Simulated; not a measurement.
Is this AlAu3 stable against decomposition?

Method: DFT PBE, scalar-relativistic, plane waves, PAW. Settings: cutoff 420 eV, Γ-centred meshes spaced at most about 0.3 Å⁻¹, and about 0.25 Å⁻¹ or finer for metals (2π included), Gaussian smearing. No spin polarisation.

The zero of energy is the elements' standard structures at the same level; no fitted shifts are applied.

All energies are static (0 K, no zero-point motion). These runs have no spin–orbit coupling, which can matter for Au.

The competitors are the elements and 5 reference phases of this chemical system (from databases or known types: Al2Au, Al3Au8, AlAu, AlAu2, AlAu4), relaxed at the same level; other known phases may be missing.

The candidate was reached from: ordered superstructure of sc.

```cif
data_structure
_symmetry_space_group_name_H-M 'Im-3m'
_symmetry_Int_Tables_number 229
_cell_length_a 5.4031
_cell_length_b 5.4031
_cell_length_c 5.4031
_cell_angle_alpha 90.000
_cell_angle_beta 90.000
_cell_angle_gamma 90.000
_cell_volume 157.73
loop_
_atom_site_label
_atom_site_type_symbol
_atom_site_symmetry_multiplicity
_atom_site_Wyckoff_symbol
_atom_site_fract_x
_atom_site_fract_y
_atom_site_fract_z
_atom_site_occupancy
Al1 Al 2 a 0.00000 0.00000 0.00000 1
Au1 Au 6 b 0.00000 0.00000 0.50000 1
```

Q: Where does it stand against these competitors?

A: Not stable. Its formation energy is -0.053 eV/atom. The lowest competing mixture at this composition is this:

```
 phase      space group             source  share of atoms  ΔE_f (eV/atom)
 AlAu4  P2_13 (No. 198)  Materials Project          0.3125          -0.221
Al3Au8   R-3c (No. 167)  Materials Project          0.6875          -0.285
```

The mixture lies at -0.265 eV/atom, and the candidate lies 0.21 eV/atom above it. The candidate matches no cell in the subsets of the Crystallography Open Database and the Materials Project at hand. The margin is far too high for a likely synthesis.
